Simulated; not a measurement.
Zr3N4:
```xyz
14
Lattice="-3.3881 3.3881 3.3881 3.3881 -3.3881 3.3881 3.3881 3.3881 -3.3881" Properties=species:S:1:pos:R:3 pbc="T T T"
N      0.4387     0.4387     0.4387
N     -1.2553     1.2553     4.6435
N     -0.4387     2.9494     0.4387
N      4.6435    -1.2553     1.2553
N      0.4387    -0.4387     2.9494
N      2.1328     2.1328     2.1328
N      2.9494     0.4387    -0.4387
N      1.2553     4.6435    -1.2553
Zr     2.5411     0.0000     1.6941
Zr     1.6941     2.5411     0.0000
Zr     0.8470     0.0000     5.0822
Zr     5.0822     0.8470     0.0000
Zr     0.0000     1.6941     2.5411
Zr     0.0000     5.0822     0.8470
```

r²SCAN in a plane-wave PAW code gives a gap of 1.01 eV without spin–orbit coupling, maximum at Γ, minimum at Γ.

**Question.** What happens when spin–orbit coupling is switched on?

**Answer.** The gap falls by 0.03 eV, to 0.98 eV; maximum at Γ, minimum at Γ.

**Question.** How large is the spin–orbit splitting of the valence top at Γ?

**Answer.** The fourfold level lies 0.08 eV above the split-off pair.

**Question.** Give the hole effective mass with spin–orbit coupling, band 1 of 2 at the edge.

**Answer.** 1.4 along [100], 0.91 along [110], 0.78 along [111] (mₑ).

**Question.** Give the hole effective mass with spin–orbit coupling, band 2 of 2 at the edge.

**Answer.** 0.34 along [100], 0.39 along [110], 0.41 along [111] (mₑ).

Space group I-43d. The r²SCAN relaxation kept the symmetry of its start; of distortions, only those at the zone centre were tested. No spin polarisation was allowed.

Potentials: the later of the program's two PAW sets.
